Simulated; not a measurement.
A starting guess for Ag:

```
CELL_PARAMETERS angstrom
      0.00000     3.71569     3.71569
      3.71569     0.00000     3.71569
      3.71569     3.71569     0.00000
ATOMIC_POSITIONS crystal
  Ag 0.75000 0.75000 0.75000
  Ag 0.50000 0.50000 0.50000
  Ag 0.12500 0.62500 0.12500
  Ag 0.12500 0.12500 0.12500
  Ag 0.62500 0.12500 0.12500
  Ag 0.12500 0.12500 0.62500
```

Task: What pressure does plane-wave PAW r²SCAN find here?

Result: 9.1 GPa.

Task: Cell and atoms are relaxed under the start's symmetry. What changes?

Result: The volume grows by 8.4 % and the energy changes by -37 meV/atom; space group Fd-3m. Structure at the end of this first relaxation, on a coarse k-mesh:
```
CELL_PARAMETERS angstrom
      0.00000     3.81712     3.81712
      3.81712     0.00000     3.81712
      3.81712     3.81712     0.00000
ATOMIC_POSITIONS crystal
  Ag 0.75000 0.75000 0.75000
  Ag 0.50000 0.50000 0.50000
  Ag 0.12500 0.62500 0.12500
  Ag 0.12500 0.12500 0.12500
  Ag 0.62500 0.12500 0.12500
  Ag 0.12500 0.12500 0.62500
```

The start of the workflow was typed in or built on a structure type; neither database checked (COD, Materials Project) lists it. It is not the phase usual at ambient conditions (space group No. 225). The r²SCAN relaxation kept the symmetry of its start; whether a distortion lowers the energy is not shown. The run is not spin-polarised.

Potentials: the later of the program's two PAW sets.
